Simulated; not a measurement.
**F started at a second open point in rocksalt MgO, 65 atoms, charge +1**

All numbers below come from DFT, HSE06, PAW, plane waves (unnamed code).

Input file:

```yaml
crystal:
  lattice:
    - [8.428808, 0.000000, 0.000000]
    - [0.000000, 8.428808, 0.000000]
    - [0.000000, 0.000000, 8.428808]
  atoms:
    - { symbol: O, position: [0.249310, 0.995505, 0.995745] }
    - { symbol: O, position: [0.248593, 0.005369, 0.499748] }
    - { symbol: O, position: [0.248732, 0.499447, 0.005685] }
    - { symbol: O, position: [0.249304, 0.507035, 0.507160] }
    - { symbol: O, position: [0.750867, 0.001833, 0.002037] }
    - { symbol: O, position: [0.748550, 0.002889, 0.501404] }
    - { symbol: O, position: [0.748635, 0.501175, 0.003080] }
    - { symbol: O, position: [0.747005, 0.502307, 0.502538] }
    - { symbol: O, position: [0.001005, 0.252088, 0.005431] }
    - { symbol: O, position: [0.993038, 0.252449, 0.507802] }
    - { symbol: O, position: [0.999372, 0.752001, 0.002952] }
    - { symbol: O, position: [0.998681, 0.753856, 0.502345] }
    - { symbol: O, position: [0.505437, 0.250389, 0.996301] }
    - { symbol: O, position: [0.496250, 0.252423, 0.500423] }
    - { symbol: O, position: [0.499048, 0.750119, 0.002091] }
    - { symbol: O, position: [0.498222, 0.752568, 0.501467] }
    - { symbol: O, position: [0.000832, 0.005084, 0.252330] }
    - { symbol: O, position: [0.999324, 0.002733, 0.752268] }
    - { symbol: O, position: [0.992991, 0.507735, 0.252771] }
    - { symbol: O, position: [0.998706, 0.502100, 0.754101] }
    - { symbol: O, position: [0.505288, 0.996196, 0.250495] }
    - { symbol: O, position: [0.499043, 0.001900, 0.750318] }
    - { symbol: O, position: [0.496302, 0.500308, 0.252533] }
    - { symbol: O, position: [0.498252, 0.501282, 0.752760] }
    - { symbol: O, position: [0.307602, 0.197440, 0.198553] }
    - { symbol: O, position: [0.248742, 0.252158, 0.752703] }
    - { symbol: O, position: [0.248746, 0.752518, 0.252320] }
    - { symbol: O, position: [0.248754, 0.751961, 0.752200] }
    - { symbol: O, position: [0.748391, 0.252304, 0.252470] }
    - { symbol: O, position: [0.748646, 0.252082, 0.752666] }
    - { symbol: O, position: [0.748576, 0.752487, 0.252290] }
    - { symbol: O, position: [0.748822, 0.752041, 0.752256] }
    - { symbol: Mg, position: [0.999922, 0.000682, 0.000829] }
    - { symbol: Mg, position: [0.997633, 0.003014, 0.503683] }
    - { symbol: Mg, position: [0.997757, 0.503341, 0.003221] }
    - { symbol: Mg, position: [0.997517, 0.503593, 0.503827] }
    - { symbol: Mg, position: [0.499977, 0.000454, 0.000651] }
    - { symbol: Mg, position: [0.499587, 0.001170, 0.501350] }
    - { symbol: Mg, position: [0.499629, 0.501198, 0.001272] }
    - { symbol: Mg, position: [0.497866, 0.503838, 0.504080] }
    - { symbol: Mg, position: [0.247769, 0.252236, 0.983918] }
    - { symbol: Mg, position: [0.249890, 0.251677, 0.522020] }
    - { symbol: Mg, position: [0.249393, 0.750858, 0.998208] }
    - { symbol: Mg, position: [0.248404, 0.752792, 0.506252] }
    - { symbol: Mg, position: [0.750227, 0.251233, 0.998470] }
    - { symbol: Mg, position: [0.747911, 0.252726, 0.506641] }
    - { symbol: Mg, position: [0.748968, 0.751863, 0.000919] }
    - { symbol: Mg, position: [0.748434, 0.752556, 0.503615] }
    - { symbol: Mg, position: [0.247279, 0.983365, 0.252726] }
    - { symbol: Mg, position: [0.249374, 0.998111, 0.751017] }
    - { symbol: Mg, position: [0.250086, 0.522176, 0.251888] }
    - { symbol: Mg, position: [0.248424, 0.505958, 0.752863] }
    - { symbol: Mg, position: [0.750213, 0.998355, 0.251480] }
    - { symbol: Mg, position: [0.748945, 0.000709, 0.752052] }
    - { symbol: Mg, position: [0.747970, 0.506414, 0.252925] }
    - { symbol: Mg, position: [0.748487, 0.503414, 0.752764] }
    - { symbol: Mg, position: [0.976777, 0.250296, 0.250670] }
    - { symbol: Mg, position: [0.995350, 0.252569, 0.753322] }
    - { symbol: Mg, position: [0.995295, 0.753188, 0.252781] }
    - { symbol: Mg, position: [0.997838, 0.752310, 0.752561] }
    - { symbol: Mg, position: [0.519430, 0.254923, 0.254901] }
    - { symbol: Mg, position: [0.502111, 0.251371, 0.750892] }
    - { symbol: Mg, position: [0.502067, 0.750691, 0.251593] }
    - { symbol: Mg, position: [0.499771, 0.751909, 0.752072] }
    - { symbol: F, position: [0.187967, 0.308385, 0.307696] }
  symmetry: { detect: false }
kpoints:
  mp_grid: { grid: [1, 1, 1], shift: [0.25, 0.25, 0.25] }
hamiltonian:
  xc: hse06
total_charge: 1
scf:
  occupations: { method: fermi_dirac, width: 0.01 }
output:
  forces: true
  eigenvalues: true
  populations: true
  charged_corrections: { epsilon: 9.8 }
  eigenstates: { kpoints: [[0.25, 0.25, 0.25]], e_range: [-6.0, 6.0], localisation: true }
```

Command:

```sh
dft run in.yaml --threads 2 --pin off --max-ram 30400MiB --runs-dir r --events-out ev --progress --plain --backend cuda --devices 0, --max-vram 18GiB
```

The program printed, less machine lines and repeats, with […] for rows cut from tables:

```
Pseudopotentials: kind: paw
Functional definition: HSE06
  parameter a = 0.25
  parameter omega = 0.11/bohr
  exchange = pbe_x - a*pbe_x_sr(omega) + a*exact_x_sr(omega)
  correlation = pbe_c
Crystal: 65 atoms, lattice volume = 598.823 Å³
Basis set: ecut = 420 eV, 11753 PW (Γ), exchange–correlation on 120×120×120 points (8 copies of the dense FFT grid, shifted against one another)
Bands: 324, of which v1, the nominal top of the filled ones, is band 259 counted from 1 (258 counted from 0)
Symmetry: 1 space group operations
k-points: 1
Non-local potential: O, projectors of the file, l = 0: 2, l = 1: 2, l = 2: 1
Non-local potential: Mg, projectors of the file, l = 0: 3, l = 1: 2, l = 2: 1
Non-local potential: F, projectors of the file, l = 0: 2, l = 1: 2, l = 2: 1
PAW form: soft (Blöchl's): semilocal exchange-correlation on the pseudo side does not see the compensation charge
PAW frozen core: O, regenerated for the run's functional, and the local potential with it (the file was generated under x = pbe(κ = 0.804, μ = 0.2195149727645171), c = pbe(β = 0.06672455060314922))
PAW frozen core: Mg, regenerated for the run's functional, and the local potential with it (the file was generated under x = pbe(κ = 0.804, μ = 0.2195149727645171), c = pbe(β = 0.06672455060314922))
PAW frozen core: F, regenerated for the run's functional, and the local potential with it (the file was generated under x = pbe(κ = 0.804, μ = 0.2195149727645171), c = pbe(β = 0.06672455060314922))
PAW one-centre angular grid: O, 110 points (default); XC on 96 Gauss nodes
PAW one-centre angular grid: Mg, 110 points (default); XC on 96 Gauss nodes
PAW one-centre angular grid: F, 110 points (default); XC on 64 Gauss nodes
Initial density: superposition of atomic densities (neutral atoms scaled as one to the charged cell's electrons: chi_scale 0, normalization atom), corrected by the library's trained network
Initial wavefunctions: pseudopotential atomic-orbital guess
Functional: x = pbe(κ = 0.804, μ = 0.2195149727645171), c = pbe(β = 0.06672455060314922), warm-up for x = pbe(κ = 0.804, μ = 0.2195149727645171) + 0.25 (exact − pbe) at short range (hse, ω = 0.20786987370883472 Å⁻¹), c = pbe(β = 0.06672455060314922); HSE06 as pw.x's `hse` composes it (authors' and Libxc's form: `xc: wpbeh`)
SCF iter   1: F=—  HF=-80624.930847 eV  |F-HF|=—  |Δ(HF+E_count)|=         —  Δρ=2.12e-2  dr2=3.64e0  ethr=1.77e-3  ⟨swp⟩=18.0  Hψ=1569  notcnv=0
preconditioner: auto → none  [insulator: Δε(μ)=2.210 eV  Ē_g=15.993 eV  σ=0.010 eV  W_gap=1.00  n_scr=178 (ndim 8)  ℏωp=24.6 eV  f_vac=0.000  D(μ)=0.00/eV (n_scr^D=0)]
iter 2 solved again at ethr=3.93e-5 eV; its pass at ethr=7.02e-4 eV (dr2=2.03e-1 eV) is discarded
SCF iter   2: F=—  HF=-80624.045470 eV  |F-HF|=—  |Δ(HF+E_count)|=   8.85e-1  Δρ=6.24e-3  dr2=2.04e-1  ethr=3.93e-5  ⟨swp⟩=17.0  Hψ=1486  notcnv=0
SCF iter   3: F=—  HF=-80623.987451 eV  |F-HF|=—  |Δ(HF+E_count)|=   5.80e-2  Δρ=2.22e-3  dr2=2.07e-2  ethr=3.93e-5  ⟨swp⟩=16.0  Hψ=801  notcnv=0
SCF iter   4: F=—  HF=-80623.982645 eV  |F-HF|=—  |Δ(HF+E_count)|=   4.81e-3  Δρ=4.88e-4  dr2=9.66e-4  ethr=4.00e-6  ⟨swp⟩=7.0  Hψ=867  notcnv=0  defer=11
SCF iter   5: F=-80623.982584 eV  HF=-80623.982636 eV  |F-HF|=5.14e-5  |Δ(HF+E_count)|=   8.87e-6  Δρ=1.29e-4  dr2=7.78e-5  ethr=1.87e-7  ⟨swp⟩=8.0  Hψ=903  notcnv=0
SCF 1 stopped early in 5 iterations: F = -80623.982584 eV  dr2 = 7.78e-5
  greatest PAW one-centre occupation: 1.000 electrons in one spin orbital (limit 2), on the Mg atom at site 60 (counted from 0), in its partial waves of l = 0
Initial density: handed on by an earlier stage of this run
Initial wavefunctions: those handed on with the density
Functional: x = pbe(κ = 0.804, μ = 0.2195149727645171) + 0.25 (exact − pbe) at short range (hse, ω = 0.20786987370883472 Å⁻¹), c = pbe(β = 0.06672455060314922); HSE06 as pw.x's `hse` composes it (authors' and Libxc's form: `xc: wpbeh`)
Exchange kernel: α = 0.2500, screened, ω = 0.2079 Å⁻¹, Wigner–Seitz truncation, v(0) = 811.1727 eV·Å³, q-mesh 1×1×1, nearest image of the exchange supercell L = 8.43 Å, pair-density grid 45×45×45, without the augmentation charges, whose exchange is taken in its separable form (sized by the pseudopotential files, 60×60×60 at the most)
Frozen-core exchange: fock
SCF iter   1: F=—  HF=-80630.032659 eV  |F-HF|=—  |Δ(HF+E_count)|=         —  Δρ=1.14e-2  dr2=6.56e-1  ethr=1.50e-7  ⟨swp⟩=9.0  Hψ=1663  notcnv=0
preconditioner: auto → none  [insulator: Δε(μ)=2.485 eV  Ē_g=18.331 eV  σ=0.010 eV  W_gap=1.00  n_scr=178 (ndim 8)  ℏωp=24.5 eV  f_vac=0.000  D(μ)=0.00/eV (n_scr^D=0)]
SCF iter   2: F=—  HF=-80629.867649 eV  |F-HF|=—  |Δ(HF+E_count)|=   1.65e-1  Δρ=4.82e-3  dr2=8.31e-2  ethr=1.50e-7  ⟨swp⟩=6.0  Hψ=1366  notcnv=0
SCF iter   3: F=—  HF=-80630.001118 eV  |F-HF|=—  |Δ(HF+E_count)|=   1.33e-1  Δρ=3.58e-3  dr2=6.29e-2  ethr=1.50e-7  ⟨swp⟩=6.0  Hψ=1339  notcnv=0
SCF iter   4: F=—  HF=-80629.985512 eV  |F-HF|=—  |Δ(HF+E_count)|=   1.56e-2  Δρ=4.23e-4  dr2=2.80e-3  ethr=1.50e-7  ⟨swp⟩=5.0  Hψ=1152  notcnv=0
SCF iter   5: F=—  HF=-80629.991900 eV  |F-HF|=—  |Δ(HF+E_count)|=   6.39e-3  Δρ=9.88e-4  dr2=5.35e-3  ethr=1.50e-7  ⟨swp⟩=6.0  Hψ=896  notcnv=0
SCF iter   6: F=—  HF=-80629.990981 eV  |F-HF|=—  |Δ(HF+E_count)|=   9.19e-4  Δρ=3.46e-4  dr2=5.76e-4  ethr=1.50e-7  ⟨swp⟩=7.0  Hψ=860  notcnv=0
SCF iter   7: F=—  HF=-80629.991102 eV  |F-HF|=—  |Δ(HF+E_count)|=   1.21e-4  Δρ=2.07e-4  dr2=2.44e-4  ethr=1.05e-7  ⟨swp⟩=6.0  Hψ=716  notcnv=0
SCF iter   8: F=-80629.991043 eV  HF=-80629.991048 eV  |F-HF|=4.89e-6  |Δ(HF+E_count)|=   5.44e-5  Δρ=4.49e-5  dr2=6.96e-6  ethr=4.11e-8  ⟨swp⟩=7.0  Hψ=686  notcnv=0  defer=1
SCF 2 stopped early in 8 iterations: F = -80629.991043 eV  dr2 = 6.96e-6
  Residual-converged pass: ⟨swp⟩=4.0  Hψ=944  notcnv=0  max |occ|·‖R‖ = 3.9e-6 eV (tolerance 6.7e-6 eV)  dr2=7.02e-6  dr2_onsite=4.84e-7  max |Δocc| = 0.0e0
hybrid outer 1: dexx = +1.589e-1 eV, tail = 5.96e-4 eV
SCF iter   1: F=—  HF=-80629.989047 eV  |F-HF|=—  |Δ(HF+E_count)|=         —  Δρ=4.80e-5  dr2=7.37e-6  ethr=5.76e-7  ⟨swp⟩=11.0  Hψ=720  notcnv=0
preconditioner: auto → none  [insulator: Δε(μ)=1.953 eV  Ē_g=18.336 eV  σ=0.010 eV  W_gap=1.00  n_scr=178 (ndim 8)  ℏωp=24.5 eV  f_vac=0.000  D(μ)=0.00/eV (n_scr^D=0)]
SCF iter   2: F=—  HF=-80629.989054 eV  |F-HF|=—  |Δ(HF+E_count)|=   6.71e-6  Δρ=2.37e-5  dr2=1.82e-6  ethr=1.33e-9  ⟨swp⟩=6.0  Hψ=1085  notcnv=0
SCF iter   3: F=—  HF=-80629.989054 eV  |F-HF|=—  |Δ(HF+E_count)|=   2.86e-7  Δρ=1.07e-5  dr2=4.17e-7  ethr=3.26e-10  ⟨swp⟩=7.0  Hψ=736  notcnv=0  defer=3
SCF iter   4: F=—  HF=-80629.989054 eV  |F-HF|=—  |Δ(HF+E_count)|=   1.13e-8  Δρ=4.77e-6  dr2=5.03e-8  ethr=7.48e-11  ⟨swp⟩=8.0  Hψ=740  notcnv=0  defer=3
SCF iter   5: F=-80629.989054 eV  HF=-80629.989054 eV  |F-HF|=2.37e-8  |Δ(HF+E_count)|=   3.59e-8  Δρ=2.58e-6  dr2=2.97e-8  ethr=9.60e-12  ⟨swp⟩=7.0  Hψ=799  notcnv=0  defer=6
SCF 3 converged in 5 iterations: F = -80629.989054 eV  dr2 = 2.97e-8
  Residual-converged pass: ⟨swp⟩=3.0  Hψ=627  notcnv=0  max |occ|·‖R‖ = 2.3e-6 eV (tolerance 2.5e-6 eV)  dr2=2.98e-8  dr2_onsite=1.49e-9  max |Δocc| = 0.0e0
hybrid outer 2: dexx = +3.076e-6 eV, tail = 1.49e-7 eV, Δε = 2.85e-3 eV (about 8.39e-5 eV left of the loop's levels), ΔF = 2.49e-2 eV/Å (tail 2.71e-3)
SCF iter   1: F=—  HF=-80629.989054 eV  |F-HF|=—  |Δ(HF+E_count)|=         —  Δρ=3.32e-6  dr2=5.42e-8  ethr=1.44e-10  ⟨swp⟩=18.0  Hψ=820  notcnv=0
preconditioner: auto → none  [insulator: Δε(μ)=1.953 eV  Ē_g=18.335 eV  σ=0.010 eV  W_gap=1.00  n_scr=178 (ndim 8)  ℏωp=24.5 eV  f_vac=0.000  D(μ)=0.00/eV (n_scr^D=0)]
SCF iter   2: F=—  HF=-80629.989054 eV  |F-HF|=—  |Δ(HF+E_count)|=   8.48e-9  Δρ=2.06e-6  dr2=2.95e-8  ethr=1.04e-11  ⟨swp⟩=8.0  Hψ=766  notcnv=0  defer=5
SCF iter   3: F=-80629.989054 eV  HF=-80629.989054 eV  |F-HF|=2.91e-11  |Δ(HF+E_count)|=   3.27e-9  Δρ=6.40e-7  dr2=6.93e-10  ethr=5.42e-12 (applied; sched 5.18e-12)  ⟨swp⟩=7.0  Hψ=629  notcnv=0  defer=5
SCF 4 converged in 3 iterations: F = -80629.989054 eV  dr2 = 6.93e-10
  Residual-converged pass: ⟨swp⟩=3.0  Hψ=718  notcnv=0  max |occ|·‖R‖ = 6.8e-7 eV (tolerance 9.7e-7 eV)  dr2=6.51e-10  dr2_onsite=2.44e-10  max |Δocc| = 0.0e0
hybrid outer 3: dexx = +2.084e-9 eV, tail = 1.89e-9 eV, Δε = 1.64e-4 eV (about 3.17e-5 eV left of the loop's levels), ΔF = 9.99e-5 eV/Å (tail 1.39e-4)
NSCF: frozen V_eff on 1 k-points
hybrid SCF converged: 3 outer / 16 inner (+5 warm-up), last move |dexx| = 2.08e-9 eV, tail = 1.89e-9 eV
Stability not checked: this state was not tested for a lower state beside it, because the functional holds exact exchange (a hybrid, or Hartree-Fock), whose exchange loop this test does not read (fock_operator; see scf.lower_state_search)
Free energy (F): -80629.989054 eV
Harris-Foulkes:  -80629.989054 eV  (|F-HF|=2.91e-11)
Internal energy: -80629.989054 eV  (E = F + TS)
E sigma→0 (E₀):  -80629.989054 eV
Fermi energy:    7.880000 eV
--- Per-component energies (eV) ---
  E_band       = -10864.787498
  E_kinetic    = 8422.125768
  E_local      = -51658.363540  (includes V_loc(G=0)·N_el)
  E_nonlocal   = 4587.199636
  E_hartree    = 17909.894506
  E_xc         = -2773.805502
  E_vxc        = -3521.998998  (∫ρ·V_xc dr)
  E_exx        = -2312.250915  (= α·E_x^exact, valence–valence)
  E_paw        = -12956.701873  (= ΣΔE_a)
  E_vpaw       = 110.880997  (= ΣTr[D̂ρ^β])
  E_aug_tail   = 0.081429  (compensation charges beyond the density's cutoff)
  E_ewald      = -41846.169058
  E_core_change = -1.999509  (= ΣΔE_core)
  E_smearing   = -0.000000  (= −TS)
  E_closure    = 0.000006  (closes the sum)
  E_deformation_potential = 18.472453  (in the stress; not in F)
  Σ components = -80629.989054   (vs F -80629.989054, Δ=0.00e0)
--- Forces (eV/Å), atoms counted from 1 ---
  atom   1  O      0.04235236     0.11691471     0.11602618
  atom   2  O      0.02283690     0.05662510    -0.07380804
  atom   3  O      0.01853392    -0.06906501     0.05264112
  atom   4  O      0.01224921    -0.02092876    -0.01765047
  atom   5  O     -0.00103854     0.00534946     0.00831673
  atom   6  O     -0.01453069    -0.00168178    -0.00359572
  atom   7  O     -0.01343050     0.00234981    -0.00105818
  atom   8  O     -0.02523830     0.00128687    -0.00033404
  atom   9  O      0.08188157    -0.01944446     0.05754782
  atom  10  O      0.04074971    -0.01260290    -0.01909948
  atom  11  O      0.01839091     0.01495404    -0.00787182
  atom  12  O      0.01952719     0.01612024     0.00656964
  atom  13  O     -0.16497726    -0.03921503     0.14187421
  atom  14  O     -0.07583821    -0.01132183    -0.08281245
  atom  15  O     -0.02339578     0.00227998     0.00101650
  atom  16  O     -0.02160471     0.00362086     0.00334830
  atom  17  O      0.08631623     0.06060868    -0.01419795
  atom  18  O      0.02001310    -0.00803436     0.00863883
  atom  19  O      0.03514161    -0.01714562    -0.01326187
  atom  20  O      0.02059295     0.00671670     0.00756069
  atom  21  O     -0.16762211     0.14505539    -0.03979055
  atom  22  O     -0.02475342    -0.00043825    -0.00312525
  atom  23  O     -0.07638183    -0.08350875    -0.00193781
  atom  24  O     -0.02143937     0.00758099    -0.00389551
  atom  25  O     -0.95560683     0.90341901     0.88962089
  atom  26  O      0.01360029    -0.00813264     0.00598034
  atom  27  O      0.01316084     0.01222423    -0.00043748
  atom  28  O      0.00965005    -0.00073377    -0.00581886
  atom  29  O     -0.01825396    -0.01238742    -0.00522224
  atom  30  O     -0.00557695    -0.00389871    -0.00308526
  atom  31  O     -0.00854361     0.00491236    -0.00110292
  atom  32  O     -0.00739625     0.00351678     0.00038091
  atom  33  Mg    -0.03167938    -0.04293876    -0.04151124
  atom  34  Mg    -0.05163759     0.01294530     0.03968724
  atom  35  Mg    -0.05035333     0.03946567     0.01860107
  atom  36  Mg    -0.03275406     0.00136736    -0.00357758
  atom  37  Mg     0.06890853    -0.04653148    -0.05177090
  atom  38  Mg     0.05458966    -0.04320605     0.01998137
  atom  39  Mg     0.05698944     0.01183990    -0.04428818
  atom  40  Mg     0.01822382     0.03805669     0.03679630
  atom  41  Mg    -0.06209370     0.06363950    -0.37153345
  atom  42  Mg    -0.05394355     0.02851730     0.23037335
  atom  43  Mg    -0.01651830     0.02274316    -0.02361844
  atom  44  Mg    -0.00271814    -0.04351945     0.02438857
  atom  45  Mg    -0.03495859     0.01640874    -0.05443009
  atom  46  Mg     0.07440171    -0.00515662     0.05400968
  atom  47  Mg     0.01548283    -0.01427383     0.01779456
  atom  48  Mg     0.00316351     0.00413841    -0.01754986
  atom  49  Mg    -0.06162040    -0.37532762     0.05761621
  atom  50  Mg    -0.01630872    -0.02535988     0.03022641
  atom  51  Mg    -0.05674842     0.23060020     0.01844703
  atom  52  Mg    -0.00042249     0.01985083    -0.02704729
  atom  53  Mg    -0.03295264    -0.05659563     0.00849963
  atom  54  Mg     0.01467441     0.01888740    -0.00896626
  atom  55  Mg     0.07191830     0.05519510    -0.00904362
  atom  56  Mg    -0.00009764    -0.01983402     0.00824909
  atom  57  Mg    -0.21695080     0.04992521     0.03984675
  atom  58  Mg    -0.05881365    -0.00501506    -0.05893847
  atom  59  Mg    -0.06478624    -0.07257587    -0.00646421
  atom  60  Mg    -0.01421009     0.00458801     0.00538031
  atom  61  Mg     0.38184630     0.06079507     0.05678385
  atom  62  Mg     0.06102799     0.01187299     0.04027560
  atom  63  Mg     0.06563629     0.03506849     0.00447145
  atom  64  Mg     0.01485405    -0.00928428    -0.00481596
  atom  65  F      1.12785414    -1.02059492    -0.98862060
  max |Σ_I F_I| component: 6.88e-4 eV/Å
--- Charged-cell corrections in eV (Makov–Payne, q = +1.000 e, ε = 9.800) ---
  F (periodic)     = -80629.989054  (uncorrected; the corrections below are reported, never added to it)
  E_corr1          = +0.247306  (monopole, q²α_M/2εL)
  F Makov-Payne    = -80629.741748  (F + E_corr1; no measured alignment; for a localised charge, not one spread in a band: unchecked)
--- Band table (eV) ---
  k-point 0: bands = ["-69.9328", "-69.9223", "-69.8829", "-69.6623", "-69.6605", "-69.6267", "-69.5381", "-69.5328", "-69.5319", "-69.5302", "-69.5265", "-69.5249", "-69.5221", "-69.5201", "-69.5199", "-69.5189", "-69.5175", "-69.5169", "-69.5091", "-69.4967", "-69.4875", "-69.4824", "-69.4697", "-69.4584", "-69.4563", "-69.4545", "-69.4499", "-69.4471", "-69.4447", "-69.4442", "-69.4434", "-69.4 …
--- Löwdin populations: 65 sites ---
  site symbol       q [e]
     0      O      7.3783
     1      O      7.4081
     2      O      7.4080
     3      O      7.4085
     4      O      7.4122
     5      O      7.4105
     6      O      7.4105
     7      O      7.4118
     8      O      7.4088
     9      O      7.3971
    10      O      7.4110
    11      O      7.4118
    12      O      7.3558
    13      O      7.4090
    14      O      7.4124
    15      O      7.4116
    16      O      7.4089
    17      O      7.4111
    18      O      7.3957
    19      O      7.4118
    20      O      7.3516
    21      O      7.4124
    22      O      7.4091
    23      O      7.4116
    24      O      6.6453
    25      O      7.4222
    26      O      7.4225
    27      O      7.4163
    28      O      7.4241
    29      O      7.4097
    30      O      7.4092
    31      O      7.4135
    32     Mg      8.4386
    33     Mg      8.4391
    34     Mg      8.4390
    35     Mg      8.4389
    36     Mg      8.4366
    37     Mg      8.4383
    38     Mg      8.4383
    39     Mg      8.4393
    40     Mg      8.4209
    41     Mg      8.4200
    42     Mg      8.4380
    43     Mg      8.4384
    44     Mg      8.4375
    45     Mg      8.4380
    46     Mg      8.4389
    47     Mg      8.4389
    48     Mg      8.4208
    49     Mg      8.4380
    50     Mg      8.4199
    51     Mg      8.4384
    52     Mg      8.4375
    53     Mg      8.4389
    54     Mg      8.4380
    55     Mg      8.4389
    56     Mg      8.4193
    57     Mg      8.4381
    58     Mg      8.4381
    59     Mg      8.4391
    60     Mg      8.4202
    61     Mg      8.4376
    62     Mg      8.4375
    63     Mg      8.4391
    64      F      7.4303
  spilling = 0.008517 (of n_electrons = 518.000000)
```

Total energies depend on the potentials used, so only differences within one code and one set of settings carry meaning.

The atoms are those of an earlier PBEsol relaxation. One k point and one spin start were run, so the state needn't be the lowest, and an added charge can sit in a band of the host.

Time: 46 s of wall time on one NVIDIA H100 with 2 processor threads, on a host shared with other runs; peak host memory 1.9 GiB.
